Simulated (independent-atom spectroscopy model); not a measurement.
## X-ray reflectivity of SiO₂ / Be / Ti / LiF / Si

Simulated: specular X-ray reflectivity by Parratt recursion with Névot-Croce roughness and Henke factors; no beam divergence or background; θ is the grazing angle of incidence, not 2θ. Photon energy 6930.3 eV; layers from the top.

```
layer  density (g/cm³)  thickness (nm)  roughness of its top (nm)
 SiO₂             2.14            17.5                       0.46
   Be             1.72            11.2                       0.46
   Ti             4.23            40.6                       0.85
  LiF             2.29            52.7                       0.34
   Si             2.33       substrate                        0.7
```

| θ (°) | log₁₀ R |
| --- | --- |
| 0.06 | 0.00 |
| 0.07 | 0.00 |
| 0.08 | -0.01 |
| 0.09 | -0.01 |
| 0.1 | -0.01 |
| 0.11 | -0.01 |
| 0.12 | -0.01 |
| 0.13 | -0.01 |
| 0.14 | -0.01 |
| 0.15 | -0.01 |
| 0.16 | -0.01 |
| 0.17 | -0.01 |
| 0.18 | -0.02 |
| 0.19 | -0.02 |
| 0.2 | -0.02 |
| 0.21 | -0.03 |
| 0.22 | -0.03 |
| 0.23 | -0.04 |
| 0.24 | -0.06 |
| 0.25 | -0.13 |
| 0.26 | -0.39 |
| 0.27 | -0.63 |
| 0.28 | -0.25 |
| 0.29 | -0.16 |
| 0.3 | -0.15 |
| 0.31 | -0.17 |
| 0.32 | -0.24 |
| 0.33 | -0.37 |
| 0.34 | -0.62 |
| 0.35 | -1.01 |
| 0.36 | -1.31 |
| 0.37 | -1.38 |
| 0.38 | -1.29 |
| 0.39 | -1.20 |
| 0.4 | -1.21 |
| 0.41 | -1.32 |
| 0.42 | -1.39 |
| 0.43 | -1.30 |
| 0.44 | -1.24 |
| 0.45 | -1.30 |

The reflectivity stays below one half from 0.33° on. Away from its ends the grid shows 3 minima deeper than 0.02 in log₁₀ R, and log₁₀ R is -1.3 at 0.45°.
